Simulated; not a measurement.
# Property card for MgO

MgO:
```yaml
crystal:
  lattice:
    - [3.49395, 0.00000, 0.00000]
    - [-1.74697, 3.02585, 0.00000]
    - [0.00000, 0.00000, 4.19404]
  atoms:
    - { symbol: Mg, position: [0.66667, 0.33333, 0.75000] }
    - { symbol: Mg, position: [0.33333, 0.66667, 0.25000] }
    - { symbol: O, position: [0.66667, 0.33333, 0.25000] }
    - { symbol: O, position: [0.33333, 0.66667, 0.75000] }
```

Space group P6_3/mmc (No. 194); conventional cell a = 3.4939 Å, b = 3.4939 Å, c = 4.1940 Å, α = 90.00°, β = 90.00°, γ = 120.00°.

Method: DFT-PBEsol with PAW potentials. The cell and atoms are relaxed at this level. Other levels are named where they apply.

### Cell and energy

```
Property                                                       Value
-----------------------------------------------------  -------------
Volume per atom                                             11.09 Å³
Density                                                   3.02 g/cm³
Formation energy from the elements (no fitted shifts)  -2.67 eV/atom
```

### Electronic structure

```
Item                                                                                             Value
--------------------------------------------------------------  --------------------------------------
Band gap                                                                              3.27 eV (direct)
Valence-band maximum                                                                              at Γ
Conduction-band minimum                                                                           at Γ
Electron effective mass                                         0.33, 0.33, 0.37 mₑ (principal values)
Weight of the conduction-edge state by species (Voronoi cells)                         Mg 50 %, O 50 %
Hole effective mass                                               0.39, 2.0, 2.0 mₑ (principal values)
Weight of the valence-edge state by species (Voronoi cells)                             O 94 %, Mg 6 %
HSE06 gap on the PBEsol cell                                                                   5.00 eV
```

### Mechanics

```
Property                                                                                       Value
--------------------------------------------  ------------------------------------------------------
Bulk modulus (Birch–Murnaghan fit)                                                           130 GPa
Pressure derivative B′                                                                           4.1
Elastic constants (relaxed ions, GPa)         C11 = 182, C12 = 125, C13 = 75.3, C33 = 259, C44 = 113
Mechanical stability                                          stable (all eigenvalues of C positive)
Hill bulk and shear moduli                                                          130 and 62.3 GPa
Young's modulus                                                                              161 GPa
Poisson's ratio                                                                                 0.29
Debye temperature from the elastic constants                                                   677 K
```

### Dielectric response

```
Property                                                                     Result
--------------------------------------------------------  -------------------------
Electronic dielectric constant ε∞ (DFPT)                  3.05 (xx = yy), 3.07 (zz)
Static dielectric constant ε0 (ions relaxed, cell fixed)  6.05 (xx = yy), 9.77 (zz)
Born charges (a third of the trace)                             Mg +1.85, O -1.85 e
```

### Phonons

```
Quantity                                                                   Value
--------------------------------------------------  ----------------------------
Highest zone-centre frequency (without LO–TO term)                     15.95 THz
Zone-centre stability                                     no imaginary mode at Γ
Dynamical stability on the path                     stable (no imaginary branch)
Zero-point energy                                                  73.4 meV/atom
Vibrational entropy at 300 K                             14.4 J/(K·mol of atoms)
```

The workflow started from a Materials Project entry (that database holds measured and hypothetical structures alike); the Crystallography Open Database copy checked does not list it. It is not the phase usual at ambient conditions (space group No. 225). Symmetry was held in the PBEsol relaxation. The references are the lowest solids computed at this level, not always the standard phases (solids in place of the gases).

Potentials: the later of the program's two PAW sets.
